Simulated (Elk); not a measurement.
The cell is the one relaxed in the Materials Project (mp-1226007), not relaxed further here; entries there can be hypothetical.

A run on CoIr: DFT, PBE, all-electron APW+lo, Dirac cores, scalar-relativistic bands (Elk 11.2.3 with local patches). The input:

```
tasks
  0
  110
  115
  15

xctype
  20

rgkmax
  8.0

gmaxvr
  16.0

lmaxapw
  10

lmaxo
  7

lmaxi
  3

nrmtscf
  2.0

nempty
  8

epspot
  1e-06

epsengy
  1e-05

maxscl
  60

hmaxvr
  6.0

lradstp
  4

swidth
  0.001

mixtype
  0

beta0
  0.8

reducebf
  0.5

spinpol
  .true.

tforce
  .true.

sppath
  './'

avec
  5.05433677759 0.00000000000 0.00000000000
  -2.52716838879 4.37718404868 0.00000000000
  0.00000000000 0.00000000000 7.75264111053

atoms
  2
  'Co.in'
  1
  0.000000000000 0.000000000000 0.000000000000   0.000 0.000 -0.500
  'Ir.in'
  1
  0.666666666667 0.333333333333 0.500000000000   0.000 0.000 0.000

ngridk
  12 12 7
```

Sphere radii set in the species files: Ir 2.33, Co 1.99 bohr.

Total energy and RMS change of the potential by loop (first and last loops):

```csv
loop,E (Ha),RMS ΔV (Ha)
1,-19246.335582,–
2,-19322.205232,1.60e+00
3,-19117.634403,4.69e+00
4,-18708.094606,7.82e+00
5,-18837.229520,7.09e+00
53,-18963.949096,7.28e+00
54,-19618.694322,8.79e+00
55,-18649.252099,9.49e+00
56,-19504.990649,8.35e+00
57,-18909.063775,7.22e+00
58,-19646.252459,8.53e+00
59,-18612.694219,9.70e+00
60,-19656.253677,–
```

Messages:

```
Warning(linengy): could not find 3 linearisation energies in s.c. loop 4
Warning(linengy): could not find 1 linearisation energies in s.c. loop 5
[...]
Warning(linengy): could not find 2 linearisation energies in s.c. loop 1
Warning(rhonorm): total charge density incorrect for s.c. loop 1
 Calculated :    229.3183339
 Required   :    104.0000000
```

Can this result be used?

No. The loop stopped after 60 iterations without meeting its targets: with linear mixing, beta0 = 0.8 the potential runs away or oscillates, and any warnings on linearisation energies follow from that.

Cost: the Elk run behind this (2 atoms in its input) lasted 25 min of wall time on one thread (processor not recorded).
